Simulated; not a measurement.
KHgAs:
```yaml
crystal:
  lattice:
    - [4.61034, 0.00000, 0.00000]
    - [-2.30517, 3.99267, 0.00000]
    - [0.00000, 0.00000, 10.24583]
  atoms:
    - { symbol: K, position: [0.00000, 0.00000, 0.50000] }
    - { symbol: K, position: [0.00000, 0.00000, 0.00000] }
    - { symbol: Hg, position: [0.66667, 0.33333, 0.25000] }
    - { symbol: Hg, position: [0.33333, 0.66667, 0.75000] }
    - { symbol: As, position: [0.66667, 0.33333, 0.75000] }
    - { symbol: As, position: [0.33333, 0.66667, 0.25000] }
```

Relaxed with PBE. Special points in fractions of this cell's reciprocal vectors: Γ (0.000, 0.000, 0.000); M (0.500, 0.000, 0.000); K (0.333, 0.333, 0.000); A (0.000, 0.000, 0.500); L (0.500, 0.000, 0.500); H (0.333, 0.333, 0.500).

Q: List the band energies nearest the Fermi level at these points for PBE with spin–orbit coupling (plane waves, PAW).

A: In eV from the Fermi level; about four levels below and three above (degenerate sets whole), none deeper than 8.9 eV; points with the same levels are listed once.

```csv
k,below,above
Γ,-0.19 -0.19 -0.05 -0.05,0.05 0.05 0.21 0.21
M,-0.94 -0.94 -0.71 -0.71,1.11 1.11 1.43 1.43
K,-0.65 -0.65 -0.60 -0.60,1.78 1.78 1.83 1.83
A,-0.12 -0.12 -0.12 -0.12,0.13 0.13 0.13 0.13
L,-0.79 -0.79 -0.79 -0.79,1.34 1.34 1.34 1.34
H,-0.60 -0.60 -0.55 -0.55,1.56 1.56 1.60 1.60
```

Space group P6_3/mmc. The first step of the workflow began from a Materials Project structure, measured or hypothetical; the Crystallography Open Database files this formula in space group No. 194, but the cells were not matched. Whether it is the stable phase at ambient conditions was not checked. The cell was relaxed with PBE under the symmetry of its start; of distortions, only those at the zone centre were tested. A small band overlap can be real or an error of a semilocal functional.

Potentials: the later of the program's two PAW sets.
